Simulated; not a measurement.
The relaxed structure here is a generated cell of YCl: the first start was made by placing the elements on the sites of a structure type, and the end was not matched to a known phase here, so it may be hypothetical.

One stationary structure of YCl. The numbers are results of PBE (plane waves to 420 eV, PAW, scalar-relativistic), not measurements.

```xyz
6
Lattice="5.4284 0.0000 0.0000 0.0000 5.4284 0.0000 0.0000 0.0000 5.4284" Properties=species:S:1:pos:R:3 pbc="T T T"
Cl     0.0000     2.7142     2.7142
Cl     2.7142     2.7142     0.0000
Cl     2.7142     0.0000     2.7142
Y      2.7142     0.0000     0.0000
Y      0.0000     0.0000     2.7142
Y      0.0000     2.7142     0.0000
```

**Question.** Determine the symmetry and give the standard cell with its independent sites.

**Answer.** Space group Pm-3m (No. 221); a = b = c = 5.428 Å, α = β = γ = 90.00°

| atom | site | symmetry | x | y | z |
|---|---|---|---|---|---|
| Cl | 3c | 4/mm.m | 0.0000 | 0.5000 | 0.5000 |
| Y | 3d | 4/mm.m | 0.0000 | 0.0000 | 0.5000 |

This is the AFLOW prototype AB_cP6_221_c_d (as in NbO).

**Question.** Give the shortest distances between elements (the closest pairs, up to four, under 3.6 Å).

**Answer.** Cl–Y 2.71 Å.

The volume per atom comes out as 26.66 Å³ and the band gap comes out as zero (metallic). The density of states at the Fermi level comes out as about 1.2 states/eV/atom (0.05 eV Fermi–Dirac broadening, 9×9×9 k-mesh).

No spin polarisation in the result. The d or f electrons are treated with no Hubbard U.

The run could not lose the symmetry of its start: the end is stationary, and may be a saddle point rather than a minimum.

All atoms sit on sites fixed by symmetry, so only the cell could relax.
